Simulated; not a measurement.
NaMgF₃:
```yaml
crystal:
  lattice:
    - [3.95483, 0.00000, 0.00000]
    - [0.00000, 3.95483, 0.00000]
    - [0.00000, 0.00000, 3.95483]
  atoms:
    - { symbol: Na, position: [0.00000, 0.00000, 0.00000] }
    - { symbol: Mg, position: [0.50000, 0.50000, 0.50000] }
    - { symbol: F, position: [0.50000, 0.50000, 0.00000] }
    - { symbol: F, position: [0.00000, 0.50000, 0.50000] }
    - { symbol: F, position: [0.50000, 0.00000, 0.50000] }
```

Relaxed with PBE. Special points in fractions of this cell's reciprocal vectors: Γ (0.000, 0.000, 0.000); X (0.000, 0.500, 0.000); M (0.500, 0.500, 0.000); R (0.500, 0.500, 0.500).

**Question.** List the band energies nearest the valence-band maximum at these points for DFT-PBE with PAW potentials.

**Answer.** In eV from the valence-band maximum; about four levels below and three above (degenerate sets whole), none deeper than 8.9 eV; points with the same levels are listed once.

```json
[
 {"k": "Γ", "below": "-0.63 -0.63 -0.63 -0.44 -0.44 -0.44", "above": "5.92 13.25 13.52 13.52"},
 {"k": "X", "below": "-1.01 -1.01 -0.82 -0.51 -0.51", "above": "8.85 9.28 14.80 14.80"},
 {"k": "M", "below": "-1.15 -1.00 -1.00 -0.01", "above": "10.42 11.07 11.07"},
 {"k": "R", "below": "-1.14 -1.14 0.00 0.00 0.00", "above": "10.25 12.81 12.81 12.81"}
]
```

Space group Pm-3m (cubic perovskite). The first step of the workflow began from a Materials Project structure, measured or hypothetical; the Crystallography Open Database copy checked does not list it. COD files the formula under space group No. 62, so this cell is another polymorph or a model. Its standing as an ambient phase is unchecked. The PBE relaxation kept the symmetry of its start; whether a distortion lowers the energy is not shown.

Potentials: the later of the program's two PAW sets.
